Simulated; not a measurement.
## MoSi2-type CmF2

Level of theory: DFT, PBEsol, scalar-relativistic, collinear spin; plane waves to 420 eV with PAW datasets, 14×14×14 k-mesh, Gaussian smearing of 0.05 eV; PAW files: the program's generated set soft_2.

```
Cm F
1.0
    -1.64431    1.64431    3.66640
     1.64431   -1.64431    3.66640
     1.64431    1.64431   -3.66640
Cm F
1 2
Direct
  0.00000 0.00000 0.00000
  0.33781 0.33781 0.00000
  0.66219 0.66219 0.00000
```

The cell came from substitution into a structure type; whether the compound takes it is for experiment to say.

Magnetic state: ferromagnetic, site spin moments Cm 6.14 μB.

The cell is relaxed to zero pressure at this level.

The cell has space group I4/mmm (read at 0.01 Å). In it the stress is 0.06, 0.06, 0.03, 0.00, 0.00, 0.00 GPa and the largest force component 0.007 eV/Å. Each change below starts from this cell, without further relaxation. Stress is in GPa, positive in compression, in the order xx, yy, zz, yz, xz, xy; energies are counted from the cell above and are free energies with the smearing's entropy, which match forces and stress in a metal.

Question: What happens when atom 1 (Cm) is moved by 0.05 Å along z?

Answer: The energy changes by 4.8 meV per cell, and the force on it along the shift is -0.193 eV/Å (−F/u = 3.85 eV/Å²). Stress: 0.15, 0.15, 0.29, 0.00, 0.00, 0.00. Spin moments: Cm 6.09 μB.
| atom | Fx (eV/Å) | Fy | Fz |
| --- | --- | --- | --- |
| Cm1 | 0.000 | 0.000 | -0.193 |
| F2 | 0.000 | 0.000 | 0.102 |
| F3 | 0.000 | 0.000 | 0.091 |

Question: What stress follows from an engineering strain of 3 % in xz, atoms carried along?

Answer: 0.11, 0.17, 0.10, 0.00, -0.97, 0.00 GPa; the energy changes by 3.6 meV per cell.
```tsv
atom	Fx (eV/Å)	Fy	Fz
Cm1	0.000	0.000	0.000
F2	-0.042	0.000	-0.014
F3	0.042	0.000	0.014
```
The change of the stress over the strain gives a clamped-atom stiffness of about 32 GPa for this component.
In a harmonic crystal the energy would rise by V(½Cε² − σ₀ε), with σ₀ the stress of the unstrained cell, = 3.6 meV, which matches.

Semilocal functionals without a Hubbard U often give a metal, as here, for f-electron compounds that are insulators. Scalar-relativistic only: spin–orbit splittings of the heavy atoms' levels are missing. Site moments are of spin, integrated over atomic spheres. Only parallel moments were tried, so the real magnetic order may be another.

A lower state of the open shells can't be excluded.

Timing: 3 timed runs behind this (inputs of 3 atoms) took 12 to 40 s of wall time each, on 4 threads (processor not recorded). The program was a development build.
